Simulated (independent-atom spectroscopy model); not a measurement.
## Ion backscattering of KSrBP₂O₈

Material: KSrBP₂O₈, density 2.94 g/cm³ (from a DFT-relaxed cell). Calculated for a thin film: kinematic factor at the mean atomic weight, Rutherford cross section in the laboratory frame with L'Ecuyer screening, area = atoms × cross section. Energy loss, isotope splitting and nuclear resonances are left out, resolution is ideal, and atoms about as light as the ion give no peak.

Conditions: 0.1 MeV ¹H ions, scattering angle 160°.

```
energy (keV)  assignment  relative intensity  kinematic factor  cross section (b/sr)
        69.6           B                 1.8            0.6959                  3.37
        78.3           O                37.3            0.7830                  8.68
        88.1           P                32.6            0.8814                  30.4
        90.5           K                26.0            0.9049                  48.4
        95.6          Sr               100.0            0.9564                   186
```
